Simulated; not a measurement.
ZnSnP$_{2}$ (chalcopyrite)

```
ZnSnP2
1.0
   -2.81086     2.81086     5.64074
    2.81086    -2.81086     5.64074
    2.81086     2.81086    -5.64074
Zn Sn P
2 2 4
Cartesian
  0.00000   2.81086   2.82037
  0.00000   0.00000   0.00000
  2.81086   0.00000   2.82037
  0.00000   0.00000   5.64074
  1.40543   1.26788  -1.41018
  1.40543   1.54299   4.23055
  1.54299  -1.40543   7.05092
  1.26788   4.21629   1.41018
```

The slice is a (1 0 -1) plane (indices of the conventional cell) through the point (0.649, 0.625, 0.524) (fractional), spanned by u = [101] and v = [121] in vectors of this cell: u (5.62 Å) and v (12.60 Å, at 90° to u). It covers one period; positions are fractions (u, v).

Computed with PBEsol (plane waves to 420 eV, PAW, scalar-relativistic). k mesh 8×8×8. Inside the PAW spheres the values are not all-electron values, and peaks at nuclei hang on which shells count as valence. Relaxed ZnSnP2 has the space group of a phase filed in the COD or a table of measured cells, and wasn't matched to it further. ZnSnP2 was relaxed with its symmetry unable to fall.

Question: Sketch the valence electron density on this plane as a map.

Answer: 
```tsv
v \ u	0.00	0.09	0.18	0.27	0.36	0.45	0.55	0.64	0.73	0.82	0.91
0.92	-0.4	-0.4	-0.5	-0.6	-0.9	-1.2	-1.4	-1.4	-1.2	-0.9	-0.6
0.83	-1.0	-0.5	0.0	0.0	-0.3	-0.5	-0.8	-1.1	-1.5	-1.5	-1.3
0.75	-0.7	-0.8	-0.9	-0.9	-0.8	-0.7	-0.7	-0.8	-0.9	-0.8	-0.7
0.67	-0.6	-0.9	-1.3	-1.5	-1.5	-1.2	-0.8	-0.2	0.1	-0.2	-0.4
0.58	-1.3	-1.4	-1.3	-1.1	-0.7	-0.4	-0.3	-0.4	-0.5	-0.8	-1.1
0.50	-1.7	-1.5	-1.1	-0.6	-0.2	-0.8	-0.8	-0.2	-0.7	-1.3	-1.7
0.42	-1.3	-1.4	-1.3	-1.1	-0.7	-0.4	-0.3	-0.4	-0.5	-0.8	-1.1
0.33	-0.6	-0.9	-1.3	-1.5	-1.5	-1.2	-0.8	-0.2	0.1	-0.2	-0.4
0.25	-0.7	-0.8	-0.9	-0.9	-0.8	-0.7	-0.7	-0.8	-0.9	-0.8	-0.7
0.17	-1.0	-0.5	0.0	0.0	-0.3	-0.5	-0.8	-1.1	-1.5	-1.5	-1.3
0.08	-0.4	-0.4	-0.5	-0.6	-0.9	-1.2	-1.4	-1.4	-1.2	-0.9	-0.6
0.00	-1.6	-0.2	-0.4	-1.0	-1.5	-1.7	-1.6	-1.3	-0.9	-0.4	-0.3
```

Values: log₁₀ of the valence density in e/Å³. The scale is logarithmic, as a density can span decades between atoms and voids.
